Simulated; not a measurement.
Simulated powder pattern, Cu Kα, λ = 1.54184 Å (kinematic, ideal powder, no thermal factors, no anomalous dispersion; the 30 strongest lines at most, above 1 %, up to 2θ = 90°):

```tsv
2θ (°)	d (Å)	I/Imax (%)
40.51	2.227	100
47.12	1.929	49
68.85	1.364	33
83.04	1.163	40
87.64	1.113	12
```

The pattern belongs to a structure relaxed with the unnamed program at the PBE level (PAW).

Problem. Which compound is it?
A. Os, hcp (Mg type)
B. IrOs3, Cu3Au type
C. Ga3Mo, Cu3Au type
D. Si2Os, Fddd (Si on 16f, Os on 8a)

Solution. B, IrOs3, Cu3Au type

Problem. Give the lattice parameters.

Solution. a = 3.857 Å.

Space group Pm-3m (Cu3Au type). The start of the workflow was typed in or built on a structure type; neither database checked (COD, Materials Project) lists it. Whether it is the stable phase at ambient conditions was not checked. Symmetry was held in the PBE relaxation; its stability against distortions is not shown here. The run is not spin-polarised. Spin–orbit coupling is left out wherever it is not named.

Potentials: the earlier of the program's two PAW sets.
